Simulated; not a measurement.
Cu3Au (Cu3Au type, Pm-3m) at seven volumes, the unnamed program at the r²SCAN level (PAW), scaled uniformly. One row is withheld.

| V (Å³/atom) | P (GPa) |
|---|---|
| 11.858 | ? |
| 12.249 | 11.78 |
| 12.640 | 5.33 |
| 13.031 | 0.00 |
| 13.422 | -4.40 |
| 13.813 | -8.03 |
| 14.204 | -11.02 |

### Question
Fit the shown pressures and predict the withheld one.

### Answer
Third-order Birch–Murnaghan: P = (3/2)B₀(x^(7/2) − x^(5/2))[1 + (3/4)(B′ − 4)(x − 1)] with x = (V₀/V)^(2/3). Least squares on the six rows gives V₀ = 13.031 Å³/atom, B₀ = 161.2 GPa, B′ = 5.37. At V = 11.858, x = 1.0649 and P = 19.59 GPa. The run itself gave 19.54 GPa.

Symmetry was held in the r²SCAN relaxation. The run is not spin-polarised. Spin–orbit coupling is left out wherever it is not named.

Potentials: the earlier of the program's two PAW sets. The files were generated under PBE; for other functionals the program regenerates the frozen cores, and for LDA and PBEsol the local potential too.
